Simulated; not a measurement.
Ru3W (Cu3Au type, Pm-3m) at seven volumes, the unnamed program at the PBEsol level (PAW), scaled uniformly. One row is withheld.

| V (Å³/atom) | P (GPa) |
|---|---|
| 12.654 | 39.73 |
| 13.072 | 24.21 |
| 13.489 | ? |
| 13.906 | 0.00 |
| 14.323 | -9.37 |
| 14.740 | -17.29 |
| 15.158 | -23.95 |

Fit the shown pressures and predict the withheld one.

Third-order Birch–Murnaghan: P = (3/2)B₀(x^(7/2) − x^(5/2))[1 + (3/4)(B′ − 4)(x − 1)] with x = (V₀/V)^(2/3). Least squares on the six rows gives V₀ = 13.906 Å³/atom, B₀ = 338.9 GPa, B′ = 4.60. At V = 13.489, x = 1.0205 and P = 11.07 GPa. The run itself gave 11.09 GPa.

The cell is a constructed one: a structure type filled with these elements; neither database checked (COD, Materials Project) lists it. Its standing as an ambient phase is unchecked. The PBEsol relaxation kept the symmetry of its start; its stability against distortions is not shown here. No spin polarisation was allowed. Spin–orbit coupling is left out wherever it is not named.

Potentials: the earlier of the program's two PAW sets. The files were generated under PBE; for other functionals the program regenerates the frozen cores, and for LDA and PBEsol the local potential too.
